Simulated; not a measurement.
Space group P4₂/mnm (No. 136); a = 5.5348 Å, b = 5.5348 Å, c = 3.2140 Å, α = 90.00°, β = 90.00°, γ = 90.00°

```csv
atom,site,symmetry,x,y,z
Ga,4g,m.2m,0.1794,0.1794,0.5000
N,4f,m.2m,0.3178,0.3178,0.0000
```

Problem. With the formal charges Ga +3, N -3, give the electrostatic site potentials and the Ewald energy per formula unit.

Solution. Ewald energy -107.99 eV per GaN (-10420 kJ/mol). Potentials: Ga (4g) -35.98 V, N (4f) 36.02 V (zero of potential: the cell average). This is the point-charge term alone, without repulsion, polarisation or covalency.

Relaxed structure: PBE, not spin-polarised, no dispersion term. These elements were put into this structure type; it need not be a real phase. (spglib and pymatgen; tolerance 0.01 Å.)
